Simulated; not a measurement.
MnPt (L1₀ or tetragonal B2, P4/mmm) under volume change, the unnamed program at the r²SCAN level (PAW), shape and atoms relaxed at each volume.

```tsv
V (Å³/atom)	E − E(relaxed) (meV/atom)	P (GPa)
13.393	80.4	21.34
13.834	33.5	12.93
14.276	7.9	5.88
14.717	0.0	0.01
15.159	6.9	-4.88
15.600	26.2	-8.98
16.042	55.8	-12.40
```

### Question
What does a third-order Birch–Murnaghan fit give for V₀, B₀ and B′?

### Answer
V₀ = 14.72 Å³/atom, B₀ = 179 GPa, B′ = 5.0.

The start of the workflow was typed in or built on a structure type; the Crystallography Open Database files this formula in space group No. 123, but the cells were not matched. Its standing as an ambient phase is unchecked. The cell was relaxed with r²SCAN under the symmetry of its start, as lowered by the spin order; whether a distortion lowers the energy is not shown. Magnetic state: antiferromagnetic, chosen from 5 collinear starts compared on coarse meshes (ties went to the first, and starts can fall back to one state), not a proven ground state. Other orbital occupations within this spin state were not tried. Scalar-relativistic: spin–orbit coupling is off unless named, which matters more the heavier the elements.

Potentials: the earlier of the program's two PAW sets. The files were generated under PBE; for other functionals the program regenerates the frozen cores, and for LDA and PBEsol the local potential too.
